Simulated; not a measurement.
BAs:
```cif
data_As3B3
_chemical_formula_sum 'B3 As3'
_space_group_name_H-M_alt 'P6422'
_space_group_IT_number 181
_space_group_name_Hall 'P 64 2 (0 0 2)'
_cell_length_a 3.42902
_cell_length_b 3.42902
_cell_length_c 7.40253
_cell_angle_alpha 90.000
_cell_angle_beta 90.000
_cell_angle_gamma 120.000
loop_
_atom_site_label
_atom_site_type_symbol
_atom_site_symmetry_multiplicity
_atom_site_Wyckoff_symbol
_atom_site_fract_x
_atom_site_fract_y
_atom_site_fract_z
_atom_site_occupancy
B1 B 3 c 0.50000 0.00000 0.00000 1
As1 As 3 d 0.50000 0.00000 0.50000 1
```

This is the PBEsol-relaxed structure.

### Question
All from PBEsol in a plane-wave PAW code, unless another level is named. Predict the HSE06 gap on the PBEsol cell.

### Answer
0.90 eV.

### Question
Give the gap with spin–orbit coupling.

### Answer
0.30 eV.

### Question
Next, the band gap?

### Answer
0.31 eV (indirect).

### Question
Give the electron effective mass.

### Answer
0.19, 0.32, 0.32 mₑ (principal values).

### Question
Next, the conduction-band minimum?

### Answer
at M (3 equivalent valleys).

Space group P6_422. The start of the workflow was typed in or built on a structure type; neither database checked (COD, Materials Project) lists it. It is not the phase usual at ambient conditions (space group No. 216). The cell was relaxed with PBEsol under the symmetry of its start; of distortions, only those at the zone centre were tested. Its formation energy is positive at this level, so the cell may be metastable or incomplete. Scalar-relativistic: spin–orbit coupling is off unless named, which matters more the heavier the elements.

Potentials: the earlier of the program's two PAW sets. The files were generated under PBE; for other functionals the program regenerates the frozen cores, and for LDA and PBEsol the local potential too.
